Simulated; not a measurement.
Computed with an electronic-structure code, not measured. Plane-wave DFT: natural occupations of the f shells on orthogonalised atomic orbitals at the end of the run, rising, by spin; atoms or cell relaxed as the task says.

```
cell
1.0
     2.4454    1.4118    8.0271
    -2.4454    1.4118    8.0271
     0.0000   -2.8237    8.0271
Ni Yb
9 3
Direct
  0.0830 0.5821 0.5821
  0.5821 0.5821 0.0830
  0.5821 0.0830 0.5821
  0.9170 0.4179 0.4179
  0.4179 0.4179 0.9170
  0.4179 0.9170 0.4179
  0.3325 0.3325 0.3325
  0.6675 0.6675 0.6675
  0.5000 0.5000 0.5000
  0.1401 0.1401 0.1401
  0.8599 0.8599 0.8599
  0.0000 0.0000 0.0000
```

Starting moments (μB): Ni number 1 0.32, Ni number 2 0.32, Ni number 3 0.32, Ni number 4 0.32, Ni number 5 0.32, Ni number 6 0.32, Ni number 7 0.36, Ni number 8 0.36, Ni number 9 0.2, Yb number 1 0.18, Yb number 2 0.18, Yb number 3 0.29; others 0.

cell charge: 0 e
spin: collinear
scf start: atoms
lower state search: light
functional: PBE
wave cutoff: 420 eV
k mesh: 9, 9, 9
k shift: 0, 0, 0 mesh steps
gaussian smearing: 0.05 eV
task: relax cell and atoms

Problem. How are the f shells occupied at the end?

Solution. 

```
shell atom  shell element  shell spin  shell occupation 1 (e)  shell occupation 2 (e)  shell occupation 3 (e)  shell occupation 4 (e)  shell occupation 5 (e)  shell occupation 6 (e)  shell occupation 7 (e)
        10             Yb          up                    0.98                    0.98                    0.98                    0.98                    0.99                    0.99                    0.99
        10             Yb        down                    0.95                    0.95                    0.96                    0.96                    0.97                    0.97                    0.97
        11             Yb          up                    0.98                    0.98                    0.98                    0.98                    0.99                    0.99                    0.99
        11             Yb        down                    0.95                    0.95                    0.96                    0.96                    0.97                    0.97                    0.97
        12             Yb          up                    0.99                    0.99                    0.99                    0.99                    0.99                    0.99                    0.99
        12             Yb        down                    0.87                    0.95                    0.95                    0.97                    0.97                    0.98                    0.99
```

Caveats: 4f shell without a U, which puts 4f levels too near the Fermi level; occupations loosely converged; open f or d shells may hold a state above the lowest.

Cost: the PBE cell relaxation behind this (12 atoms in its input) took 9.8 min of wall time on 8 threads of AMD EPYC 7R43 (Zen 3), with a peak memory of 3.6 GiB. Launch command: `dft run input.yaml --threads 8 --pin off --max-ram 14336MiB --backend cpu --events-out ev --progress --plain --runs-dir out`. The host was shared, and the program was a development build.
